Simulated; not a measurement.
LuIr2 (cubic Laves (MgCu2 type), Fd-3m) is relaxed with the unnamed program at the PBEsol level (PAW). What lattice parameters of the conventional cell result?

a = 7.426 Å.

The workflow started from an entry of the Crystallography Open Database (COD). Whether it is the stable phase at ambient conditions was not checked. The cell was relaxed with PBEsol under the symmetry of its start; whether a distortion lowers the energy is not shown. No spin polarisation was allowed. Spin–orbit coupling is left out wherever it is not named.

Potentials: the later of the program's two PAW sets.
